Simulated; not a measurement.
Q: SrSi in space group Cmcm (No. 63; Sr on 4c, Si on 4c) is relaxed with PBE (plane waves, PAW). What lattice parameters of the conventional cell result?

A: a = 4.818 Å, b = 11.373 Å, c = 4.049 Å.

Q: Give the free coordinates with the occupied sites.

A: In one choice of origin and axes:

| atom | site | symmetry | x | y | z |
|---|---|---|---|---|---|
| Sr | 4c | m2m | 0.0000 | 0.3609 | 0.2500 |
| Si | 4c | m2m | 0.0000 | 0.0640 | 0.2500 |

Q: Is it a metal or does it have a gap at this level?

A: No gap at this level.

The workflow started from an entry of the Crystallography Open Database (COD). Its standing as an ambient phase is unchecked. Symmetry was held in the PBE relaxation; whether a distortion lowers the energy is not shown. Scalar-relativistic: spin–orbit coupling is off unless named, which matters more the heavier the elements.

Potentials: the later of the program's two PAW sets.
